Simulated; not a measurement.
A relaxation computed with an electronic-structure code, from input to last step.

```yaml
crystal:
  lattice:
    - [4.0800376532, 0.0, 0.0]
    - [-2.0400188266, 3.533416256, 0.0]
    - [0.0, 0.0, 17.6497748338]
  atoms:
    - { symbol: Sr, position: [0.6666666667, 0.3333333333, 0.4015367599] }
    - { symbol: Sr, position: [0.6666666667, 0.3333333333, 0.0984632401] }
    - { symbol: Sr, position: [0.3333333333, 0.6666666667, 0.9015367599] }
    - { symbol: Sr, position: [0.3333333333, 0.6666666667, 0.5984632401] }
    - { symbol: Mg, position: [0.3333333333, 0.6666666667, 0.25] }
    - { symbol: Mg, position: [0.6666666667, 0.3333333333, 0.75] }
basis:
  ecutwfc: 420
kpoints:
  mp_grid: { grid: [9, 9, 2] }
hamiltonian:
  xc: pbe
scf:
  occupations: { method: gaussian, width: 0.1 }
output:
  forces: true
  stress: true
  eigenvalues: true
relax:
  adjacent_minimum: "off"
  f_tol: 0.01
  max_steps: 30
  cell: { stress_tol: 0.1, fix: [volume] }
```

```bash
dft run input.yaml --threads 1 --pin off --max-ram 2560MiB --backend cpu --events-out ev --progress --plain --runs-dir out
```

The calculation used an electronic-structure code, DFT PBE, scalar-relativistic, plane waves, PAW.

The volume is held at 0.94 times that of the relaxed cell.

Of 3 frames 3 are shown, positions in Å and forces in eV/Å; the SCF threshold varies from step to step. Steps run on the plane waves of an earlier cell, with a Pulay correction in the pressure. The basis is chosen afresh for the last frame, the zero of the energies, and at times for earlier ones too; energy and pressure step there, also at an unchanged geometry.

```xyz
6
Lattice="4.0800 0.0000 0.0000 -2.0400 3.5334 0.0000 0.0000 0.0000 17.6498" Properties=species:S:1:pos:R:3:forces:R:3 pbc="T T T" step=1 free_energy_over_end_meV_per_atom=0.19 pressure_GPa=0.99
Sr    2.0400    1.1778    7.0870    0.0000    0.0000    0.0322
Sr    2.0400    1.1778    1.7379    0.0000    0.0000   -0.0322
Sr    0.0000    2.3556   15.9119    0.0000    0.0000    0.0322
Sr    0.0000    2.3556   10.5627    0.0000    0.0000   -0.0322
Mg    0.0000    2.3556    4.4124    0.0000    0.0000    0.0000
Mg    2.0400    1.1778   13.2373    0.0000    0.0000    0.0000
6
Lattice="4.0762 0.0000 0.0000 -2.0381 3.5301 0.0000 0.0000 0.0000 17.6834" Properties=species:S:1:pos:R:3:forces:R:3 pbc="T T T" step=2 free_energy_over_end_meV_per_atom=0.00 pressure_GPa=0.96
Sr    2.0381    1.1767    7.1088    0.0000    0.0000    0.0090
Sr    2.0381    1.1767    1.7329    0.0000    0.0000   -0.0090
Sr    0.0000    2.3534   15.9505    0.0000    0.0000    0.0090
Sr    0.0000    2.3534   10.5746    0.0000    0.0000   -0.0090
Mg    0.0000    2.3534    4.4209    0.0000    0.0000    0.0000
Mg    2.0381    1.1767   13.2626    0.0000    0.0000    0.0000
6
Lattice="4.0762 0.0000 0.0000 -2.0381 3.5301 0.0000 0.0000 0.0000 17.6834" Properties=species:S:1:pos:R:3:forces:R:3 pbc="T T T" step=3 free_energy_over_end_meV_per_atom=0.00 pressure_GPa=0.96
Sr    2.0381    1.1767    7.1088    0.0000    0.0000    0.0090
Sr    2.0381    1.1767    1.7329    0.0000    0.0000   -0.0090
Sr    0.0000    2.3534   15.9505    0.0000    0.0000    0.0090
Sr    0.0000    2.3534   10.5746    0.0000    0.0000   -0.0090
Mg    0.0000    2.3534    4.4209    0.0000    0.0000    0.0000
Mg    2.0381    1.1767   13.2626    0.0000    0.0000    0.0000
```

It took 33 s on 1 thread of Arm Neoverse V1, with other jobs on the host, peak memory 0.51 GiB.